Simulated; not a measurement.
**Computed frozen-phonon scan: Mg2Sn (antifluorite type, space group Fm-3m)**

Mg$_{2}$Sn (antifluorite type, space group Fm-3m)

```
Mg2Sn
1.0
    0.00000     6.81611     6.81611
    3.40806     0.00000     3.40806
    3.40806     3.40806     0.00000
Sn Mg
2 4
Direct
  0.00000   0.00000   0.00000
  0.50000   0.00000   0.00000
  0.12500   0.25000   0.25000
  0.62500   0.25000   0.25000
  0.37500   0.75000   0.75000
  0.87500   0.75000   0.75000
```

A phonon eigenvector at L = (0.5, 0.0, 0.0) is frozen into this cell: atom i moves by Q times the vector below, so Q is the largest atomic displacement, in Å. The cell is held. (q is in reciprocal vectors of the primitive cell; the cell shown is doubled to hold the pattern.)

```json
[
 {"atom": "Mg3", "x": "0.577", "y": "-0.577", "z": "-0.577"},
 {"atom": "Mg4", "x": "-0.577", "y": "0.577", "z": "0.577"},
 {"atom": "Mg5", "x": "0.577", "y": "-0.577", "z": "-0.577"},
 {"atom": "Mg6", "x": "-0.577", "y": "0.577", "z": "0.577"}
]
```

Atoms not listed stay in place.

Computed with PBE (plane waves to 420 eV, PAW, scalar-relativistic). k mesh 6×12×12 (Γ-centred), Fermi-Dirac smearing 0.05 eV. E stands for the smeared free energy. Stress and pressure are positive under compression. With partly filled bands, energies and forces of such displacements shift with the k mesh and the smearing. At this level the bands of Mg2Sn touch or barely overlap; measurements give the solid a gap. Mg2Sn was relaxed with its symmetry unable to fall. The zero of ΔE is the undisplaced structure.

```json
[
 {"Q (Å)": "-0.280", "ΔE (meV/cell)": "765", "P (GPa)": "1.5", "−dE/dQ from forces (eV/Å)": "5.174"},
 {"Q (Å)": "-0.233", "ΔE (meV/cell)": "541", "P (GPa)": "1.0", "−dE/dQ from forces (eV/Å)": "4.411"},
 {"Q (Å)": "-0.187", "ΔE (meV/cell)": "353", "P (GPa)": "0.7", "−dE/dQ from forces (eV/Å)": "3.642"},
 {"Q (Å)": "-0.140", "ΔE (meV/cell)": "202", "P (GPa)": "0.4", "−dE/dQ from forces (eV/Å)": "2.821"},
 {"Q (Å)": "-0.093", "ΔE (meV/cell)": "91", "P (GPa)": "0.2", "−dE/dQ from forces (eV/Å)": "1.929"},
 {"Q (Å)": "-0.047", "ΔE (meV/cell)": "23", "P (GPa)": "0.0", "−dE/dQ from forces (eV/Å)": "0.983"},
 {"Q (Å)": "0.000", "ΔE (meV/cell)": "0", "P (GPa)": "0.0", "−dE/dQ from forces (eV/Å)": "0.000"},
 {"Q (Å)": "0.047", "ΔE (meV/cell)": "23", "P (GPa)": "0.0", "−dE/dQ from forces (eV/Å)": "-0.983"},
 {"Q (Å)": "0.093", "ΔE (meV/cell)": "91", "P (GPa)": "0.2", "−dE/dQ from forces (eV/Å)": "-1.929"},
 {"Q (Å)": "0.140", "ΔE (meV/cell)": "202", "P (GPa)": "0.4", "−dE/dQ from forces (eV/Å)": "-2.821"},
 {"Q (Å)": "0.187", "ΔE (meV/cell)": "353", "P (GPa)": "0.7", "−dE/dQ from forces (eV/Å)": "-3.642"},
 {"Q (Å)": "0.233", "ΔE (meV/cell)": "541", "P (GPa)": "1.0", "−dE/dQ from forces (eV/Å)": "-4.411"},
 {"Q (Å)": "0.280", "ΔE (meV/cell)": "765", "P (GPa)": "1.5", "−dE/dQ from forces (eV/Å)": "-5.174"}
]
```

Derived quantities:

```
Item                                                                                                                 Result
-----------------------------------------------------------  --------------------------------------------------------------
Energy at Q = 0.280 Å                                                                                          765 meV/cell
Space group of the distorted cell                                                        R-3m (No. 166), lowered from Fm-3m
Symmetry of the curve                                                                         even: the same for both signs
Shape of the curve                                           a single well with its minimum at or next to zero displacement
Harmonic wavenumber from the curvature (finite differences)                                                        244 cm⁻¹
Wavenumber by perturbation theory (DFPT, on another k mesh)                                                        244 cm⁻¹
```

The 13 points together took about 7 core-minutes (a rough figure).

(A displaced cell: forces are minus the slopes of the energy, force constants its curvatures, and phonons follow from these.)
